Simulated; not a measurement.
# How far is this Ti3WC4 from the hull?

Method: DFT PBE, scalar-relativistic, plane waves, PAW. Settings: cutoff 420 eV, Γ-centred meshes spaced at most about 0.3 Å⁻¹, and about 0.25 Å⁻¹ or finer for metals (2π included), Gaussian smearing. No spin polarisation.

Energies over the elements count from the elements' standard structures at the same level, with no fitted energy shifts.

These are static total energies at zero pressure. For metals, differences of a few meV/atom aren't resolved. Spin–orbit coupling, which can matter for W, is left out. The reference form of C is held partly by dispersion forces, which this level lacks.

The competitors are the elements and 8 reference phases of this chemical system (from databases or known types: Ti2C, Ti3C2, Ti8C5, TiC, TiW, TiWC2, W2C, WC), relaxed at the same level; other known phases may be missing.

The candidate was reached from: Ti and W ordered on rock salt sites.

```cif
data_structure
_symmetry_space_group_name_H-M 'I4/mmm'
_symmetry_Int_Tables_number 139
_cell_length_a 4.3293
_cell_length_b 4.3293
_cell_length_c 8.6747
_cell_angle_alpha 90.000
_cell_angle_beta 90.000
_cell_angle_gamma 90.000
_cell_volume 162.59
loop_
_atom_site_label
_atom_site_type_symbol
_atom_site_symmetry_multiplicity
_atom_site_Wyckoff_symbol
_atom_site_fract_x
_atom_site_fract_y
_atom_site_fract_z
_atom_site_occupancy
Ti1 Ti 4 d 0.00000 0.50000 0.25000 1
Ti2 Ti 2 a 0.00000 0.00000 0.00000 1
W1 W 2 b 0.50000 0.50000 0.00000 1
C1 C 4 c 0.00000 0.50000 0.00000 1
C2 C 4 e 0.00000 0.00000 0.24870 1
```

The lowest competing mixture at this composition:

```
phase      space group             source  share of atoms  ΔE_f (eV/atom)
  TiC  Fm-3m (No. 225)      textbook type          0.7500          -0.831
   WC  P-6m2 (No. 187)  Materials Project          0.2500          -0.145
```

Problem. What are the hull's energy here, the candidate's formation energy and its margin?

Solution. The hull lies at -0.659 eV/atom, the weighted sum of the last column. The candidate has -0.677 eV/atom, which is 18 meV/atom below it. The candidate matches no cell in the subsets of the Crystallography Open Database and the Materials Project at hand. So it is stable against the phases compared, though an unlisted phase or errors of the functional could undo that. Whether it is a true minimum wasn't tested by phonons.
